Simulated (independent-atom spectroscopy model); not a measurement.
## NdSi₂Ni₂: X-ray fluorescence

Material: NdSi₂Ni₂, density 6.798 g/cm³ (from a cell in the Crystallography Open Database). Simulated primary fluorescence of a thick homogeneous sample (Sherman equation, xraylib cascade cross sections); no secondary enhancement or detector response. Only a fixed set of main lines is modelled (Kα, Kβ; from Sc Lℓ, Lη, Lα, Lβ1-4,6,15, Lγ1-3; from Gd Mα and Mβ, which are rough), and Siegbahn partners within 80 eV are merged at their weighted mean. Lines under 1 keV or 0.3 % are left out.

Conditions: 8.048 keV photons, incidence 45°, take-off 45° from the surface.

```
energy (keV)  assignment  relative intensity  depth (μm)
       1.740    Si Kα1,2                0.77        0.33
       4.633       Nd Lℓ                 3.3         2.0
       5.146       Nd Lη                 1.5         2.4
       5.228    Nd Lα1,2               100.0         2.4
       5.722      Nd Lβ1                61.0         2.7
       5.723      Nd Lβ4                 6.6         2.7
       5.829      Nd Lβ3                10.1         2.8
       5.893      Nd Lβ6                 1.1         2.8
       6.090   Nd Lβ2,15                19.8         2.9
       6.604      Nd Lγ1                 8.8         2.3
       6.894    Nd Lγ2,3                 3.1         2.1
```

The depth is the 1/e sampling depth of each line in this geometry.

Problem. How do the shares of the listed intensity compare with the atomic fractions?

Solution. Nd: 99.6 % of the intensity, 20.0 % of the atoms; Si: 0.4 % of the intensity, 40.0 % of the atoms. Excitation, fluorescence yield and absorption in the matrix differ from line to line. No peak is listed for Ni (not excited, outside the range or under the cut).
